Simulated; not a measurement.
A starting guess for NbP:

```
CELL_PARAMETERS angstrom
      3.31327     0.00000     0.00000
     -1.65664     2.86938     0.00000
      0.00000     0.00000     3.23359
ATOMIC_POSITIONS crystal
  Nb 0.00000 0.00000 0.00000
  P  0.66667 0.33333 0.50000
```

Question: What pressure does plane-wave PAW PBEsol find here?

Answer: 4.3 GPa.

Question: Cell and atoms are relaxed under the start's symmetry. What changes?

Answer: The volume grows by 1.4 % and the energy changes by -10 meV/atom; space group P-6m2. Structure at the end of this first relaxation, on a coarse k-mesh:
```
CELL_PARAMETERS angstrom
      3.29046     0.00000     0.00000
     -1.64523     2.84962     0.00000
      0.00000     0.00000     3.32582
ATOMIC_POSITIONS crystal
  Nb 0.00000 0.00000 0.00000
  P  0.66667 0.33333 0.50000
```

The cell is a constructed one: a structure type filled with these elements; neither database checked (COD, Materials Project) lists it. COD files the formula under space group No. 141, so this cell is another polymorph or a model. Its standing as an ambient phase is unchecked. The cell was relaxed with PBEsol under the symmetry of its start; its stability against distortions is not shown here. No spin polarisation was allowed.

Potentials: the later of the program's two PAW sets.
